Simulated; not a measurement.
## HPb, a known structure type with other elements, at an estimated volume

```xyz
2
Lattice="0.0000 2.7216 2.7216 2.7216 0.0000 2.7216 2.7216 2.7216 0.0000" Properties=species:S:1:pos:R:3 pbc="T T T"
Pb    0.0000    0.0000    0.0000
H     2.7216    2.7216    2.7216
```

The numbers come from plane-wave PAW DFT: PBE, no spin polarisation, 420 eV, 11×11×11 Γ-centred k points, fermi-dirac occupations (width 0.1185 eV). Nothing was relaxed.

Describe some of the short contacts.

Pb–H at 2.72 Å: least valence density 0.13 e/Å³ and ELF 0.22 there. These are pseudo-fields; inside the PAW spheres they differ from the all-electron ones.

Is there a gap?

It is a metal, with about 0.65 states/eV a cell as the mean within 0.25 eV of the Fermi level, mostly Pb p (80 %) and H s (14 %).

Is it stable against the elements?

0.50 eV an atom against the elements' usual phases (free molecules for gases, crystals otherwise, with no correction for O₂ or N₂), so at this geometry it isn't bound against them. Relaxing would lower it.

Is the cell too large or too small?

The pressure is -4.0 GPa (compression positive), so with the atoms held at these fractions the cell would first shrink.

Origin: a known structure type with other elements, at an estimated volume, so it need not be a known compound.

The run behind this (2 atoms in its input) needed 9.3 s of wall time on one thread (processor not recorded). The program was a development build.
